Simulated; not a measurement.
## PaSi2 (fluorite structure)

Method: PBEsol, scalar-relativistic; collinear spin; PAW, 420 eV, Γ-centred 8×8×8 mesh, 0.05 eV Gaussian smearing; PAW files: the program's generated set soft_2.

```
CELL_PARAMETERS angstrom
0.00000 3.22955 3.22955
3.22955 0.00000 3.22955
3.22955 3.22955 0.00000
ATOMIC_POSITIONS crystal
Pa 0.00000 0.00000 0.00000
Si 0.25000 0.25000 0.25000
Si 0.75000 0.75000 0.75000
```

The structure was built from a prototype; whether the compound forms in it isn't claimed.

Magnetic state: non-magnetic, site spin moments none.

The run above is the reference. The same cell was run again with other input settings; several of them aren't fit for production, so the rows show the settings' effect and aren't properties of the material.

| keys changed | outcome | ΔE (meV/atom) | P (GPa) | gap on the mesh (eV) | cell moment (μB) | largest force component (eV/Å) | SCF iterations | rough core-seconds | new warnings |
| --- | --- | --- | --- | --- | --- | --- | --- | --- | --- |
| none (reference) | converged | 0.0 | 0.0 | metal | 0.00 | 0.000 | – | – | – |

ΔE is the energy with the smearing extrapolated to zero. It is left out where the change alters the Hamiltonian or the spin treatment. The varied runs start from atomic densities (corrected by the program's trained start where that serves), with the default search for lower states unless a row changes it.

What happens with these changes: scf.n_extra_bands: 32; hamiltonian.hubbard: {"sites": [{"species": "Pa", "l": "f", "u_eff": 2.0}], "double_counting": "fll"}?

outcome converged, P (GPa) 2.2, gap on the mesh (eV) metal, cell moment (μB) 0.69, largest force component (eV/Å) 0.000, SCF iterations 15, rough core-seconds 23, new warnings filled band counts differ across k points.

What happens with these changes: scf.lower_state_search: "off"; scf.initial_density.chi_scale: 0.1; basis.ecutwfc: 420 → "51.4 Ry"?

outcome converged, ΔE (meV/atom) -0.7, P (GPa) 0.0, gap on the mesh (eV) metal, cell moment (μB) 0.00, largest force component (eV/Å) 0.000, SCF iterations 22, rough core-seconds 50.

2 further runs (cut off, refused for memory, with changed atoms or starts, or in doubt) are left out.

Of the reference: No spin–orbit coupling, a notable omission for heavy elements. The starting moments died out; a magnetic state reached from other starts isn't excluded.
